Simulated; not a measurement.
Data:

CsSbF$_{6}$:
Space group R-3, hexagonal axes (No. 148); a = 7.8753 Å, b = 7.8753 Å, c = 8.0901 Å, α = 90.00°, β = 90.00°, γ = 120.00°

```csv
atom,site,symmetry,x,y,z
Cs,3b,-3.,0.0000,0.0000,0.5000
Sb,3a,-3.,0.0000,0.0000,0.0000
F,18f,1,0.0502,0.2151,0.1376
```
(The calculation used a cell of 8 atoms; values per cell refer to that cell.)

This is the r²SCAN-relaxed structure.

All from plane-wave PAW r²SCAN, unless another level is named. Give the electron effective mass.

0.80, 0.80, 0.90 mₑ (principal values).

And the HSE06 gap on the r²SCAN cell?

7.85 eV.

What about the hole effective mass with spin–orbit coupling?

7.5, 11, 28 mₑ (principal values).

What about the gap with spin–orbit coupling?

6.39 eV.

The first step of the workflow began from a Materials Project structure, measured or hypothetical; the Crystallography Open Database files this formula in space group No. 148, but the cells were not matched. Whether it is the stable phase at ambient conditions was not checked. The cell was relaxed with r²SCAN under the symmetry of its start; its stability against distortions is not shown here. Spin–orbit coupling is left out wherever it is not named.

Potentials: the later of the program's two PAW sets.
